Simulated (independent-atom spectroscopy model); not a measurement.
Computed as the mass-weighted sum of elemental attenuation coefficients from the Elam tables. Densities come from database cells, mostly DFT-relaxed, and some compounds are hypothetical. Photon energy 300 keV.

Task: Order these materials by narrow-beam half-value layer (mm), smallest first.
A. La₂Er₃Ge₃ (7.683 g/cm³)
B. YB₄Rh (6.374 g/cm³)
C. ThRh₃ (12.599 g/cm³)
D. Lu₂FeS₄ (5.622 g/cm³)
E. Hf₂Fe₃Si (10.858 g/cm³)

Result: C (1.85), E (2.70), A (4.17), D (5.29), B (8.24).
